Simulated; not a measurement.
The computed numbers are results of PBE+U (U_eff = 3 eV on X's open shell), scalar-relativistic (collinear spin) in a plane-wave PAW code at 420 eV, 6×6×4 k-mesh, Gaussian smearing of 0.05 eV; PAW files: the program's generated set soft_2.

A crystal of composition XBi, relaxed at this level of theory, gives this pattern between 10° and 80°.

Cu Kα1 powder pattern (kinematic, no thermal factors).
```tsv
2θ (°)	relative intensity
20.52	43
22.59	80
27.96	41
34.93	100
35.25	26
38.11	20
41.73	31
43.67	13
46.93	10
47.97	23
50.98	16
52.88	9
55.74	15
57.78	25
60.49	11
61.99	9
62.82	4
64.58	2
65.43	5
66.83	16
67.92	4
69.53	8
71.79	26
71.99	4
73.52	3
73.78	12
77.53	2
78.28	5
79.89	2
```

Which lattice and cell does the pattern come from?

Tetragonal, space group P4_2/mmc (No. 131), a = 4.326 Å, b = 4.326 Å, c = 9.437 Å, α = 90.00°, β = 90.00°, γ = 90.00°. The line positions fix the lattice at most, not the space group, and lines under 1 % of the strongest aren't listed; this is the group of the computed cell.

The calculation on XBi, where X is one element, gave:

* Band gap: zero (metallic)
* Density of states at the Fermi level: about 0.9 states/(eV·atom)
* Magnetic state: antiferromagnetic (the only order tried)
* Site spin moments: X 1.81, -1.81 μB
* Spin moment of the cell: 0.00 μB
* Bader charges: X 1.17; Bi -1.17 e
* f electrons (orthogonalised atomic orbitals): X 1.90

Sites: X on 2c, Bi on 2e.

Which element is X?
A. Pa
B. At
C. Fr
D. Ac

A. X is Pa, so the compound is PaBi.

This is a trial structure: such lanthanide and actinide compounds mostly take the rock-salt structure.

Open d and f shells can converge to several self-consistent states; this is the one that the run reached. No spin–orbit coupling, a notable omission for heavy elements. Site moments are of spin, integrated over atomic spheres. Outside insulating oxides and halides a U of this size tends to overlocalise the f electrons and swell the cell by several per cent or more; the magnetism that it makes in a metal isn't a prediction either.

Timing: the run behind this (4 atoms in its input, 2 SCF iterations) needed 2.2 min of wall time on 2 threads (processor not recorded). The program was a development build.
